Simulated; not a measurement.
Starting cell, Na₂Se (anti-fluorite):

```
Na2Se
1.0
    0.00000     6.64425     6.64425
    3.32212     0.00000     3.32212
    3.32212     3.32212     0.00000
Na Se
4 2
Cartesian
  1.66106   1.66106   1.66106
  1.66106   4.98319   4.98319
  4.98319   4.98319   4.98319
  4.98319   8.30531   8.30531
  0.00000   0.00000   0.00000
  3.32212   3.32212   6.64425
```

The atoms are displaced by Q × the pattern below (from a DFPT mode at L = (0.5, 0.0, 0.0), largest move 1; Q in Å), at fixed cell. (q is in reciprocal vectors of the primitive cell; the cell shown is doubled to hold the pattern.)

```
atom       x       y       z
----  ------  ------  ------
Na1    0.577  -0.577  -0.577
Na2   -0.577   0.577   0.577
Na3    0.577  -0.577  -0.577
Na4   -0.577   0.577   0.577
```

Atoms not listed stay in place.

Level of theory: LDA (plane waves to 420 eV, PAW, scalar-relativistic). k mesh 9×9×9 (Γ-centred), Fermi-Dirac smearing 0.05 eV. Energies are smeared free energies. Na2Se was relaxed with its symmetry unable to fall. ΔE is measured from the undisplaced structure.

```tsv
Q (Å)	ΔE (meV/cell)
-0.2800	513
-0.2333	355
-0.1867	226
-0.1400	withheld
-0.0933	56
-0.0467	14
0.0000	0
0.0467	14
0.0933	56
0.1400	withheld
0.1867	226
0.2333	355
0.2800	513
```

Q: Fit an even polynomial form (powers 2, 4) to the given rows and predict ΔE at Q = 0.1400.

A: Least squares on the 11 given rows: ΔE = (6447)·Q² + (1252)·Q⁴, in meV/cell with Q in Å; root-mean-square residual 0.2 meV/cell. At 0.1400 the fit gives 127 meV/cell; the calculation gives 127 meV/cell, the same to the digits shown. The quadratic term alone would give 126 meV/cell.

(For displaced atoms, the force is minus the slope of the energy, and its curvature is a force constant, which sets phonon frequencies.)
